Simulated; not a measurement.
A scan (energy against volume; even scaling of the relaxed cell, symmetry kept) gave these values. Calculation: r2SCAN (plane waves to 500 eV, PAW, scalar-relativistic).

| Quantity | Value |
|---|---|
| Bulk modulus at fixed cell shape B₀ (third-order Birch-Murnaghan fit) | 243 GPa |
| Pressure derivative B₀′ (fit) | 3.9 |
| Equilibrium volume of the fit | 10.28 Å³/atom |

### Question
Of these crystals, all scanned alike, which one is it?
A) ZrB₂ (AlB2 type, space group P6/mmm)
B) ZnSiP₂ (chalcopyrite)
C) Ti₃Al (D019 type, space group P6_3/mmc)
D) hypothetical PbS (space group P6_3/mmc)

### Answer
A, ZrB₂ (AlB2 type, space group P6/mmm). The others have, for the bulk modulus at fixed cell shape: Ti3Al 121 GPa, PbS 44.7 GPa, ZnSiP2 93.6 GPa

All were relaxed with their symmetry unable to fall. PbS was placed on the wurtzite prototype; in this space group it isn't among the measured cells at hand, so it is a hypothetical phase, unless it forms under other conditions; the measured ambient cells at hand have space group No. 225. Relaxed ZnSiP2 has the space group of a phase filed in the COD or a table of measured cells, and wasn't matched to it further. Spin-orbit coupling is left out. The relaxation of PbS began in P6_3mc and ended in this group. Ti3Al is run without spin polarisation. ZrB2 is run without spin polarisation. With the shape held, the modulus is that of even scaling; a crystal free to change shape is softer.

(A scan under strain: stresses follow from slopes of the energy per volume, elastic moduli from its curvatures.)
